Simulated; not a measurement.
KMnF$_{3}$:
```cif
data_F6K2Mn2
_chemical_formula_sum 'K2 Mn2 F6'
_space_group_name_H-M_alt 'P 1'
_space_group_IT_number 1
_cell_length_a 5.90569
_cell_length_b 5.90569
_cell_length_c 5.90569
_cell_angle_alpha 60.000
_cell_angle_beta 60.000
_cell_angle_gamma 60.000
loop_
_space_group_symop_operation_xyz
  'x, y, z'
loop_
_atom_site_label
_atom_site_type_symbol
_atom_site_fract_x
_atom_site_fract_y
_atom_site_fract_z
_atom_site_occupancy
K1 K 0.25000 0.25000 0.25000 1
Mn1 Mn 0.00000 0.00000 0.00000 1
F1 F 0.75000 0.25000 0.25000 1
F2 F 0.75000 0.25000 0.75000 1
F3 F 0.75000 0.75000 0.25000 1
K2 K 0.75000 0.75000 0.75000 1
Mn2 Mn 0.50000 0.50000 0.50000 1
F4 F 0.25000 0.75000 0.75000 1
F5 F 0.25000 0.75000 0.25000 1
F6 F 0.25000 0.25000 0.75000 1
```
The run is spin-polarised; directions of the spins, atom by atom: 0 ↑ 0 0 0 0 ↓ 0 0 0.

Relaxed with r²SCAN.

**Question.** Tabulate the valence density and the electron localisation function along the shortest K–F contact (2.95 Å), r²SCAN in a plane-wave PAW code.

**Answer.** 

```
distance from K (Å)  density (e/Å³)   ELF
-------------------  --------------  ----
0.30                           4.12  0.73
0.44                           3.57  0.84
0.59                           2.54  0.88
0.74                           1.51  0.87
0.89                           0.77  0.83
1.03                           0.36  0.68
1.18                           0.17  0.32
1.33                           0.09  0.05
1.48                           0.06  0.01
1.62                           0.07  0.03
1.77                           0.11  0.18
1.92                           0.20  0.48
2.07                           0.43  0.68
2.21                           0.94  0.78
2.36                           2.16  0.82
2.51                           4.93  0.79
2.66                           9.03  0.68
```

The density is the valence pseudo-density with augmentation charge, so density and ELF within about 1 Å of a nucleus are not all-electron values.

Space group Pm-3m (cubic perovskite). The workflow started from a Materials Project entry (that database holds measured and hypothetical structures alike); the Crystallography Open Database files this formula in space group No. 221, but the cells were not matched. Its standing as an ambient phase is unchecked. Symmetry was held in the r²SCAN relaxation, as lowered by the spin order; its stability against distortions is not shown here. Magnetic state: antiferromagnetic, chosen from 4 collinear starts compared on coarse meshes (ties went to the first, and starts can fall back to one state), not a proven ground state. Other orbital occupations within this spin state were not tried. No Hubbard U is applied.

Potentials: the later of the program's two PAW sets.
